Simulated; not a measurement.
An input:

Input:
```yaml
crystal:
  lattice:
    - [-1.7314079634, 1.7314079634, 5.867435241]
    - [1.7314079634, -1.7314079634, 5.867435241]
    - [1.7314079634, 1.7314079634, -5.867435241]
  atoms:
    - { symbol: Ta, position: [0.7501707685, 0.2501707685, 0.5] }
    - { symbol: Ta, position: [0.0001707685, 0.0001707685, 0.0] }
    - { symbol: As, position: [0.3324292315, 0.8324292315, 0.5] }
    - { symbol: As, position: [0.5824292315, 0.5824292315, 0.0] }
kpoints:
  mp_grid: { grid: [17, 17, 17] }
  band_path:
    path:
      - [[0.0, 0.0, 0.0], [0.0, 0.0, 0.5], [0.25, 0.25, 0.25], [0.0, 0.5, 0.0], [0.0, 0.0, 0.0], [0.5, 0.5, -0.5], [0.2717691875, 0.7282308125, -0.2717691875]]  # Γ-X-P-N-Γ-M-S
      - [[-0.2717691875, 0.2717691875, 0.2717691875], [0.0, 0.0, 0.0]]  # S_0-Γ
      - [[0.0, 0.0, 0.5], [-0.043538375, 0.043538375, 0.5]]  # X-R
      - [[0.5, 0.5, -0.043538375], [0.5, 0.5, -0.5]]  # G-M
    npoints: 12
basis: { xc_grid: 2 }
hamiltonian:
  xc: pbe
  pseudopotentials: { kind: paw }
scf:
  n_extra_bands: 8
  convergence: { dr2_threshold: 0.0000000001 }
  occupations: { method: gaussian, width: 0.05 }
checkpoint: { write: metal.run }
output:
  forces: true
  stress: true
  eigenvalues: true
  cutoff_correction: 700 eV
  dos:
    e_range: [-15.0, 12.0]
    de: 0.05
    nscf_kmesh: { grid: [25, 25, 25] }
    projected: { site_lists: { cell: [As, Ta] } }
```

Question: How many symmetry operations and irreducible k-points will the run report?

Answer: 8 operations, 405 of 4913 k-points.

Question: With a cutoff of 420 eV, how many plane waves at Γ?

Answer: 1395.

It took around 5 core-minutes (rough) on shared server cores.

Space group I4_1md. Symmetry was held in the PBE relaxation. The run is not spin-polarised. A small band overlap can be real or an error of a semilocal functional. Spin–orbit coupling is left out wherever it is not named.

Potentials: the later of the program's two PAW sets.

The program is a plane-wave DFT code.
